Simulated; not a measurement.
Al$_{2}$ZnTe$_{4}$:
```yaml
crystal:
  lattice:
    - [-3.02470, 3.02470, 5.94016]
    - [3.02470, -3.02470, 5.94016]
    - [3.02470, 3.02470, -5.94016]
  atoms:
    - { symbol: Al, position: [0.25000, 0.75000, 0.50000] }
    - { symbol: Al, position: [0.50000, 0.50000, 0.00000] }
    - { symbol: Zn, position: [0.00000, 0.00000, 0.00000] }
    - { symbol: Te, position: [0.62488, 0.13144, 0.02079] }
    - { symbol: Te, position: [0.86856, 0.88934, 0.49344] }
    - { symbol: Te, position: [0.11066, 0.60410, 0.97921] }
    - { symbol: Te, position: [0.39590, 0.37512, 0.50656] }
```

Relaxed with HSE06. Special points in fractions of this cell's reciprocal vectors: Γ (0.000, 0.000, 0.000); X (0.000, 0.000, 0.500); P (0.250, 0.250, 0.250); N (0.000, 0.500, 0.000); M (0.500, 0.500, -0.500); S (0.315, 0.685, -0.315); S0 (-0.315, 0.315, 0.315); R (-0.130, 0.130, 0.500); G (0.500, 0.500, -0.130).

### Question
List the band energies nearest the valence-band maximum at these points for DFT-HSE06 with PAW potentials.

### Answer
In eV from the valence-band maximum; about four levels below and three above (degenerate sets whole), none deeper than 8.9 eV; points with the same levels are listed once.

```tsv
k	below	above
Γ	-1.87 -1.87 -0.04 0.00 0.00	2.54 2.86 3.39
X	-1.07 -0.53 -0.51 -0.24	2.53 3.18 3.91
P	-1.04 -0.96 -0.52 -0.41	3.30 3.41 3.49
N	-1.69 -1.24 -1.06 -0.46	3.94 4.06 4.19
M	-1.45 -1.45 -0.80 -0.80	2.53 2.86 2.86 2.87
S	-1.64 -1.46 -0.72 -0.42	3.09 3.84 4.08
R	-1.13 -0.69 -0.61 -0.49	2.85 3.47 4.40
```

Space group I-4. The first step of the workflow began from a Materials Project structure, measured or hypothetical; the Crystallography Open Database files this formula in space group No. 82, but the cells were not matched. Its standing as an ambient phase is unchecked. Symmetry was held in the HSE06 relaxation; whether a distortion lowers the energy is not shown. The hybrid was solved on a coarse mesh, the path and, where they were found, the r²SCAN edge points; its band edges are the extreme levels among these. Spin–orbit coupling is left out wherever it is not named.

Potentials: the later of the program's two PAW sets.
